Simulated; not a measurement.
**Er2Si3: a first pass over candidate cells**

Theory: DFT PBE, scalar-relativistic, plane waves, PAW, and for the lanthanide a 4f-in-core norm-conserving potential. The screen uses 770 eV, coarse Γ-centred meshes (up to 0.6 Å⁻¹ on the start cell), Gaussian smearing of 0.2 eV, tolerances of 0.08 eV/Å and 0.8 GPa and 16 steps at most, with the symmetry of each start kept. No spin polarisation. Energies are free energies per atom, good to about 0.1 eV/atom between metallic cells, end volumes are rough, and groups of ends are read at 0.1 Å.

The candidates are structure types from databases with the species swapped and random cells on Wyckoff sites, with guessed sizes.

```csv
#,made from,sites,V start (Å³/atom)
1,random sites (R-3m),"Er 3b, 9e; Si 18f",20.8
2,random sites (P4/mmm),"Er 2g; Si 2e, 1a",18.9
3,random sites (I4/mmm),"Er 4c; Si 2b, 4d",19.1
4,random sites (P4mm),"Er 1a, 1b; Si 2c, 1b",20.3
5,random sites (P4mm),"Er 1a, 1b; Si 2c, 1a",22.3
6,Sb2Te3 cell (R-3m),"Er 6c; Si 6c, 3a",18.0
7,random sites (P6/mmm),"Er 2e; Si 2d, 1b",18.2
8,random sites (P4_2/mmc),"Er 4j; Si 2a, 4m",22.2
9,random sites (P6/mmm),"Er 1b, 1a; Si 3f",18.9
10,random sites (P6/mmm),"Er 3f, 1b; Si 6i",22.4
11,random sites (I4/mmm),"Er 4c; Si 2a, 4e",19.7
12,Nb3Ga2 cell (P4/mbm),"Er 4g; Si 4h, 2a",18.5
13,random sites (Amm2),"Er 4e; Si 4d, 2a",21.3
14,Mg3As2 cell (Pn-3m),Er 4b; Si 6d,21.7
15,random sites (C2/m),"Er 4f; Si 4g, 2b",18.8
16,random sites (Cmmm),"Er 4f; Si 2b, 4i",20.8
17,Co3Ge2 cell (P-6m2),"Er 1a, 1d; Si 2i, 1b",17.3
18,random sites (P2/m),"Er 2n; Si 2l, 1a",19.8
19,random sites (Pm-3m),"Er 1a, 1b; Si 3d",22.9
20,random sites (P-62m),Er 2c; Si 3g,22.1
21,Ti3C2 cell (P6_3/mmc),"Er 4f; Si 4f, 2a",17.0
```

**Question.** What does the screen give?

**Answer.** The lowest end has space group R-3m (No. 166) and 20.7 Å³/atom; only candidate 6 reaches it. The lowest start before relaxing, candidate 17, ends 0.24 eV/atom higher, so unrelaxed energies would have misled.

| # | E start (eV/atom) | E end (eV/atom) | end group | V end (Å³/atom) | finished | same end as |
| --- | --- | --- | --- | --- | --- | --- |
| 6 | 1.32 | 0.00 | R-3m | 20.7 | yes | - |
| 17 | 0.49 | 0.24 | P-6m2 | 21.2 | yes | - |
| 12 | 0.66 | 0.25 | P4/mbm | 22.4 | yes | - |
| 20 | 5.48 | 0.27 | P-62m | 20.7 | yes | - |
| 5 | 1.17 | 0.29 | P4mm | 21.0 | yes | - |
| 4 | 3.04 | 0.30 | P4mm | 21.1 | stopped early | 5 |
| 13 | 1.69 | 0.36 | Amm2 | 22.9 | yes | - |
| 11 | 1.57 | 0.40 | I4/mmm | 22.3 | yes | - |
| 15 | 1.03 | 0.41 | Cmmm | 22.3 | yes | - |
| 16 | 0.78 | 0.42 | Cmmm | 22.2 | yes | 15 |
| 21 | 2.46 | 0.46 | P6_3/mmc | 22.3 | yes | - |
| 18 | 2.99 | 0.49 | P2/m | 22.9 | stopped early | - |
| 2 | 1.28 | 0.67 | P4/mmm | 26.4 | yes | - |
| 1 | 7.49 | 0.71 | R-3m | 22.3 | stopped early | - |
| 8 | 2.63 | 0.72 | P4_2/mmc | 31.7 | yes | - |
| 14 | 0.96 | 0.72 | Pn-3m | 27.1 | yes | - |
| 7 | 3.56 | 1.00 | P6/mmm | 26.6 | yes | - |
| 10 | 3.87 | 1.01 | P6/mmm | 24.4 | yes | - |
| 19 | 1.13 | 1.07 | Pm-3m | 25.9 | yes | - |
| 9 | 2.24 | 1.12 | P6/mmm | 28.2 | yes | - |
| 3 | 3.55 | 1.36 | I4/mmm | 32.0 | yes | - |

Energies count from the lowest end; groups are read at 0.1 Å. Cells stopped early, at the step cap or the time limit, are upper bounds. Ends are matched loosely, so a merged end can be a slightly distorted copy, and ends listed apart can be strained forms of one structure.

The runs shown took about 30 CPU minutes on Arm Neoverse V2, a shared host. Some candidate types were left out of the draw beforehand, so a known form may be missing.

The lanthanide is trivalent by construction, without f bands, f moments or other valences.
